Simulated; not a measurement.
# Is this Tl2F stable against decomposition?

Theory: DFT PBE, scalar-relativistic, plane waves, PAW. All cells share a 420 eV cutoff and Γ-centred k meshes spaced at most about 0.3 Å⁻¹ (about 0.25 or finer for metals, 2π included). No spin polarisation.

Energies over the elements count from the elements' standard structures at the same level (F₂ as a molecule), with no fitted energy shifts.

Temperature and zero-point effects are left out. Weakly bound directions are ill-defined at this level, which has no dispersion term (Tl2F P6_3/mmc, TlF Pbcm). Spin–orbit coupling, which can matter for Tl, is left out.

The competitors are the elements and 4 reference phases of this chemical system (from databases or known types: Tl2F3, Tl3F, TlF, TlF3), relaxed at the same level; other known phases may be missing.

The candidate was reached from: MgPb2 type (P6_3/mmc).

```cif
data_structure
_symmetry_space_group_name_H-M 'P6_3/mmc'
_symmetry_Int_Tables_number 194
_cell_length_a 3.5610
_cell_length_b 3.5610
_cell_length_c 13.6534
_cell_angle_alpha 90.000
_cell_angle_beta 90.000
_cell_angle_gamma 120.000
_cell_volume 149.94
loop_
_atom_site_label
_atom_site_type_symbol
_atom_site_symmetry_multiplicity
_atom_site_Wyckoff_symbol
_atom_site_fract_x
_atom_site_fract_y
_atom_site_fract_z
_atom_site_occupancy
Tl1 Tl 4 f 0.66667 0.33333 0.61265 1
F1 F 2 d 0.33333 0.66667 0.75000 1
```

**Question.** Into what would it decompose?

**Answer.** Its formation energy is -0.972 eV/atom. The lowest competing mixture at this composition is this:

```csv
phase,space group,source,share of atoms,ΔE_f (eV/atom)
Tl,-,element,0.3333,-0.0058
TlF,Pbcm (No. 57),Materials Project,0.6667,-1.731
```

The lowest database cell of Tl (-0.0058) lies slightly below the reference, hence the non-zero entry.

The mixture lies at -1.156 eV/atom, and the candidate lies 184 meV/atom above it. The candidate matches no cell in the subsets of the Crystallography Open Database and the Materials Project at hand. It is metastable at best. Whether it is a true minimum wasn't tested by phonons. It has the anti-2H molybdenite type.
